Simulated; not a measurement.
Formation energies at 0 K from PBEsol (plane waves, PAW), against the elements in the same set-up, with no fitted corrections:

| phase | ΔH_f (eV/atom) |
|---|---|
| Si3Ge, P-4m2 (Si on 2g, Si on 1a, Ge on 1c) | 0.011 |
| SiGe3, P-4m2 (Si on 1a, Ge on 2g, Ge on 1c) | 0.013 |
| SiGe, R-3m (Si on 6c, Ge on 6c) | 0.012 |

All three ordered phases lie slightly above the separate elements, so none is stable at 0 K at this level. The entropy of mixing, left out here, favours the disordered solid solution that silicon and germanium form in practice.

Typed or built starts, not in the databases checked: SiGe, R-3m (Si on 6c, Ge on 6c); Si3Ge, P-4m2 (Si on 2g, Si on 1a, Ge on 1c); SiGe3, P-4m2 (Si on 1a, Ge on 2g, Ge on 1c). All cells were relaxed under the symmetry of their starts (and spin orders); stability against distortions was not tested throughout. Spin–orbit coupling is left out wherever it is not named.

Potentials: the earlier of the program's two PAW sets. The files were generated under PBE; for other functionals the program regenerates the frozen cores, and for LDA and PBEsol the local potential too.

Formation energies count from the lowest solids of the elements computed at the same level, not from gases.
